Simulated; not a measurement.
SnC:
```yaml
crystal:
  lattice:
    - [3.55331, 0.00000, 0.00000]
    - [-1.77666, 3.07726, 0.00000]
    - [0.00000, 0.00000, 5.81787]
  atoms:
    - { symbol: Sn, position: [0.33333, 0.66667, 0.00025] }
    - { symbol: C, position: [0.66667, 0.33333, 0.12475] }
    - { symbol: Sn, position: [0.66667, 0.33333, 0.50025] }
    - { symbol: C, position: [0.33333, 0.66667, 0.62475] }
```

Relaxed with PBEsol. Special points in fractions of this cell's reciprocal vectors: Γ (0.000, 0.000, 0.000); M (0.500, 0.000, 0.000); K (0.333, 0.333, 0.000); A (0.000, 0.000, 0.500); L (0.500, 0.000, 0.500); H (0.333, 0.333, 0.500).

Problem. List the band energies nearest the valence-band maximum at these points for the unnamed program at the PBEsol with spin–orbit coupling level (PAW).

Solution. In eV from the valence-band maximum; about four levels below and three above (degenerate sets whole), none deeper than 8.9 eV; points with the same levels are listed once.

```tsv
k	below	above
Γ	-0.03 -0.03 0.00 0.00	0.95 0.95 1.76 1.76
M	-2.76 -2.76 -1.28 -1.28	2.14 2.14 3.26 3.26
K	-3.50 -3.50 -3.41 -3.18 -3.18	2.45 2.45 5.30 5.30 5.30 5.30
A	-0.66 -0.66 -0.66 -0.66	2.34 2.34 2.34 2.34
L	-2.23 -2.23 -2.23 -2.23	1.97 1.97 1.97 1.97
H	-1.87 -1.87 -1.83 -1.83	3.34 3.34 3.40 3.40
```

Space group P6_3mc (wurtzite). The start of the workflow was typed in or built on a structure type; neither database checked (COD, Materials Project) lists it. Whether it is the stable phase at ambient conditions was not checked. The PBEsol relaxation kept the symmetry of its start; of distortions, only those at the zone centre were tested. Its formation energy is positive at this level, so the cell may be metastable or incomplete.

Potentials: the earlier of the program's two PAW sets. The files were generated under PBE; for other functionals the program regenerates the frozen cores, and for LDA and PBEsol the local potential too.
